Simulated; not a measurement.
SrB$_{6}$, in the lowest of the structures calculated here: Pm-3m (No. 221), cP7; a = b = c = 4.1726 Å, α = β = γ = 90.00°; Sr 1a (0.000, 0.000, 0.000); B 6f (0.203, 0.500, 0.500). All values below come from PBEsol (plane waves to 420 eV, PAW, scalar-relativistic). Element references, the lowest calculated here: Sr (Fm-3m), B (R-3m).

Total energies (eV/atom, σ → 0; comparable only within this code, potentials and settings):

```tsv
phase	E (eV/atom)
SrB6 (Pm-3m)	-630.193
Sr (Fm-3m)	-3492.214
B (R-3m)	-152.668
```

What is the formation energy of this Pm-3m form of SrB6 from the elements?

E_f = -630.193 − [1 × (-3492.214) + 6 × (-152.668)] / 7 = -0.45 eV/atom (-3.1 eV per formula unit).

Static energies, no anion corrections, no zero-point energy. Values are rounded to 0.01 eV/atom. The compounds carry no spin polarisation.
